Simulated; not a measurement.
Computed properties of FeSb$_{2}$

```
Fe Sb
1.0
     5.83280    0.00000    0.00000
     0.00000    6.53760    0.00000
     0.00000    0.00000    3.19730
Fe Sb
2 4
Direct
  0.00000 0.00000 0.00000
  0.50000 0.50000 0.50000
  0.18800 0.35700 0.00000
  0.81200 0.64300 0.00000
  0.68800 0.14300 0.50000
  0.31200 0.85700 0.50000
```

Atoms are numbered in the order listed.

The cell is COD entry 9012539, as deposited and not checked against the literature; nothing was relaxed.

The program flagged that states of this open shell with less symmetry than the crystal's exist; other states may lie lower.

Spin–orbit coupling is left out, though it moves levels of the heavy atoms by tenths of an eV or more.

Methods: DFT, PBE, all-electron LAPW, scalar-relativistic; DFT, PBE, PAW with the program's default frozen-core files, scalar-relativistic.

For LAPW: a Γ-centred 5×5×10 k mesh, Fermi–Dirac smearing of 0.03 eV, basis error target 0.5 meV/atom, spin-polarised from start moments Fe1 3, Fe2 3 μB (the moments died away, and the run ended non-magnetic). PAW takes a cutoff of 420 eV at this cell. The runs share mesh, smearing and spin set-up. Values come from LAPW unless marked.

```json
{"Density of states at the Fermi level (0.2 eV bin)": "0.33 states/eV per cell", "Volume per atom": "20.32 Å³"}
```

Question: Predict this quantity. Largest force.

Answer: 0.290 eV/Å on Sb4.

Question: Bader charges (from the PAW run): what does the calculation give?

Answer: Fe1 -0.06, Sb3 +0.03 e.

Question: Predict this quantity. Band gap.

Answer: None at this level of theory (metallic, semimetallic, or a small gap that the functional closes).

Question: Predict this quantity. Pressure at this cell.

Answer: -0.73 GPa.

Question: Löwdin charges (with 0.55 e of the cell spilling out of the atomic basis, so their sizes and signs hang on that basis): what does the calculation give?

Answer: Fe1 0.32, Sb3 -0.02 e.

Question: Give the computed value. Stress xx, yy, zz (compression positive).

Answer: -0.10, -0.36, -1.72 GPa.

Time and hardware: of two timed runs behind this (inputs of 6 atoms), the shorter needed 2.5 min of wall time and the longer 11 min, on 2 threads (processor not recorded). The program was a development build.
